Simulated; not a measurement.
Phonons of a relaxed structure of Y by density-functional perturbation theory (low response-accuracy setting, no LO–TO term) at Γ and zone-boundary points with q components 0 or ½ of the primitive reciprocal vectors. Level of theory: r2SCAN (plane waves to 500 eV, PAW, scalar-relativistic). Γ-centred k-mesh 12×12×8, Fermi–Dirac smearing 0.05 eV. The values are rounded to 5 cm⁻¹; in metals and narrow-gap cells they move by 10 % and more with mesh and smearing.

```
CELL_PARAMETERS angstrom
      3.68257     0.00000     0.00000
     -1.84129     3.18920     0.00000
      0.00000     0.00000     5.69848
ATOMIC_POSITIONS crystal
  Y  0.33333 0.66667 0.75000
  Y  0.66667 0.33333 0.25000
```

Space group P6₃/mmc (No. 194), hcp (Mg type).

Is this structure dynamically stable at those wavevectors?

No instability shows at these points (nothing beyond 15i cm⁻¹, the threshold used here). Other wavevectors were not sampled, so this does not prove stability.

Give the phonon wavenumbers.


```csv
q,wavenumbers (cm⁻¹; i marks imaginary)
Γ,"0 (×3), 85 (×2), 160"
"M (½, 0, 0)","75, 85, 125, 140 (×2), 145"
"A (0, 0, ½)","60 (×4), 105 (×2)"
"L (½, 0, ½)","80 (×2), 105 (×2), 135 (×2)"
```

No spin polarisation in the result.
